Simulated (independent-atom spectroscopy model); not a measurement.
# X-ray reflectivity of MoSe₂ / Bi₂Se₃ / HfO₂ / SiO₂

Model calculation of the specular X-ray reflectivity by Parratt recursion with Névot-Croce roughness and Henke factors; no beam divergence or background; θ is the grazing angle of incidence, not 2θ. Photon energy 8047.8 eV; layers from the top.

| layer | density (g/cm³) | thickness (nm) | roughness of its top (nm) |
| --- | --- | --- | --- |
| MoSe₂ | 6.1 | 6.01 | 0.55 |
| Bi₂Se₃ | 6.1 | 1.96 | 0.21 |
| HfO₂ | 8.5 | 6.28 | 0.27 |
| SiO₂ | 2.2 | substrate | 0.78 |

```
θ (°)  log₁₀ R
  0.1    -0.01
 0.15    -0.02
  0.2    -0.03
 0.25    -0.06
  0.3    -0.12
 0.35    -0.27
  0.4    -0.76
 0.45    -2.45
  0.5    -1.63
 0.55    -1.39
  0.6    -1.54
 0.65    -1.94
  0.7    -2.73
 0.75    -3.24
  0.8    -2.77
 0.85    -2.76
  0.9    -3.12
 0.95    -4.10
    1    -3.66
 1.05    -3.11
  1.1    -2.95
 1.15    -3.00
  1.2    -3.23
 1.25    -3.65
  1.3    -4.35
 1.35    -4.85
  1.4    -4.53
 1.45    -4.53
  1.5    -4.76
 1.55    -4.77
  1.6    -4.44
 1.65    -4.23
  1.7    -4.17
 1.75    -4.25
  1.8    -4.47
 1.85    -4.84
  1.9    -5.49
 1.95    -6.76
    2    -6.01
 2.05    -5.63
  2.1    -5.49
 2.15    -5.42
  2.2    -5.36
 2.25    -5.36
  2.3    -5.43
 2.35    -5.60
  2.4    -5.92
 2.45    -6.50
  2.5    -7.78
 2.55    -6.74
```

The reflectivity stays below one half from 0.4° on. Away from its ends the grid shows 7 minima deeper than 0.02 in log₁₀ R, and log₁₀ R is -6.7 at 2.55°.
